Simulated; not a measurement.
From a trial cell to the properties of ThSb (CsCl-type structure)

The computed numbers are results of PBEsol, scalar-relativistic (no spin polarisation) in a plane-wave PAW code at 420 eV, Γ-centred 8×8×8 mesh, 0.05 eV Gaussian smearing. The datasets are the program's generated set soft_2.

This is a trial structure; measured cells of the compound in the Crystallography Open Database are in space group Fm-3m (rock salt).

The start:

```cif
data_structure
_symmetry_space_group_name_H-M 'P 1'
_symmetry_Int_Tables_number 1
_cell_length_a 3.9414
_cell_length_b 3.9414
_cell_length_c 3.9414
_cell_angle_alpha 90.000
_cell_angle_beta 90.000
_cell_angle_gamma 90.000
_cell_volume 61.23
loop_
_atom_site_label
_atom_site_type_symbol
_atom_site_fract_x
_atom_site_fract_y
_atom_site_fract_z
_atom_site_occupancy
Th1 Th 0.00000 0.00000 0.00000 1
Sb1 Sb 0.50000 0.50000 0.50000 1
```

The first steps of the search for zero pressure:

| run | level | k-mesh | kind | V (Å³/atom) | P (GPa) | gap on the mesh (eV) |
| --- | --- | --- | --- | --- | --- | --- |
| 1 | PBEsol | 8×8×8 | fixed cell | 30.61 | -7.6 | metal |
| 2 | PBEsol | 8×8×8 | fixed cell | 29.08 | -4.3 | metal |

(1) At which volume does PBEsol reach zero pressure?

Answer:

(1) 27.63 Å³/atom, about 9.7 % under the start.

The steps that followed:

| run | level | k-mesh | kind | V (Å³/atom) | P (GPa) | E − E(final) (meV/atom) | gap on the mesh (eV) |
| --- | --- | --- | --- | --- | --- | --- | --- |
| 3 | PBEsol | 8×8×8 | fixed cell | 27.63 | 0.0 | 0.0 | metal |

Cell and atoms are those of this level's equilibrium.

The final structure (symmetry read at 0.01 Å). It takes space group Pm-3m (No. 221, cubic). The conventional cell has a = 3.809 Å, b = 3.809 Å, c = 3.809 Å, α = 90.00°, β = 90.00°, γ = 90.00°. Around Th (site symmetry m-3m) lie 8 Sb at 3.30 Å. Around Sb (site symmetry m-3m) lie 8 Th at 3.30 Å. (Neighbours are counted to 15 % beyond the shortest distance.)

```
atom  site  symmetry       x       y       z
  Th    1a      m-3m  0.0000  0.0000  0.0000
  Sb    1b      m-3m  0.5000  0.5000  0.5000
```

At the final geometry the gap, band path included, is zero (metallic). The equation of state gives B0 = 92 GPa and B0′ = 4.1. Against the elements' standard states, run alike and uncorrected, the formation energy is -0.85 eV/atom. 

**Why it comes out so.**

The calculation's cell holds 27 valence electrons, an odd number. Without magnetic order each band takes two, so one stays part-filled and the crystal must be a metal. (Only strong correlation, outside this picture, could make a Mott insulator of it.) A formal count (Th⁴⁺, Sb³⁻) leaves 1 electron a formula unit beyond the anions' closed shells. It goes into the bands above the anion p states, which fits the metal found.

No spin–orbit coupling, a notable omission for heavy elements. Spin polarisation wasn't tried.

Run times: 8 of the runs behind this (PBEsol single point; inputs of 2 atoms) took 0.95 to 2.6 s of wall time each (median 0.98 s), on 4 threads (processor not recorded). The program was a development build.
